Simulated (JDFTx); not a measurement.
An input for a modified build of JDFTx (CO2(001), vacuum; bohr, hartree) and the course of its log:

```
lattice \
  7.9882691713 0.0000000000 0.0000000000 \
  0.0000000000 7.9882691713 0.0000000000 \
  0.0000000000 0.0000000000 43.4637008664
coords-type Lattice
ion C 0.5000000000 0.5000000000 -0.1660031788 1
ion C 0.0000000000 0.0000000000 -0.0524461705 1
ion C 0.5000000000 0.5000000000 0.0524461705 1
ion C 0.0000000000 0.0000000000 0.1660031788 1
ion O 0.6956107978 0.3043892022 -0.1659693670 1
ion O 0.3043892022 0.6956107978 -0.1659693670 1
ion O 0.1964011106 0.1964011106 -0.0518466287 1
ion O 0.8035988894 0.8035988894 -0.0518466287 1
ion O 0.6964011106 0.3035988894 0.0518466287 1
ion O 0.3035988894 0.6964011106 0.0518466287 1
ion O 0.1956107978 0.1956107978 0.1659693670 1
ion O 0.8043892022 0.8043892022 0.1659693670 1
ion-species pseudo/c_pbe_v1.2.upf
ion-species pseudo/o_pbe_v1.2.upf
elec-cutoff 20 100
elec-ex-corr gga-PBE
coulomb-interaction Slab 001
coulomb-truncation-embed 0 0 0
kpoint-folding 4 4 1
elec-smearing Fermi 0.003
lcao-params 10
elec-n-bands 39
converge-empty-states yes
electronic-scf nIterations 100 energyDiffThreshold 1e-07
ionic-minimize nIterations 10 energyDiffThreshold 1e-5 knormThreshold 4e-4
dump-name vac.$VAR
dump End State Ecomponents EigStats BandEigs Forces ElecDensity IonicPositions Fillings Kpoints Dtot
```

```
[the ionic steps are shown, and the last electronic cycles]
IonicMinimize: Iter:   0  F: -151.528642343474331  |grad|_K:  3.154e-03
IonicMinimize: Iter:   1  F: -151.528836008608721  |grad|_K:  1.124e-03  alpha:  1.000e+00  linmin: -2.177e-01
IonicMinimize: Iter:   2  F: -151.528880323351871  |grad|_K:  9.439e-04  alpha:  1.000e+00  linmin: -8.535e-01
SCF: Cycle:  8   F: -151.528966612748349   dF: -5.842e-08   |Residual|: 9.458e-05   |deigs|: 7.578e-05
	FillingsUpdate:  mu: -0.156159424  nElectrons: 64.000000
SCF: Cycle:  9   F: -151.528966637388123   dF: -2.464e-08   |Residual|: 8.032e-05   |deigs|: 1.263e-04
SCF: Converged (|Delta E|<1.000000e-07 for 2 iters).
IonicMinimize: Iter:   3  F: -151.528966637388123  |grad|_K:  3.401e-04  alpha:  1.000e+00  linmin: -1.982e-01
IonicMinimize: Converged (|grad|_K<4.000000e-04).
```

This run gave no converged result. The electrons converged at the last geometry, but the relaxation ended without meeting its force or energy threshold; the structure isn't a minimum.
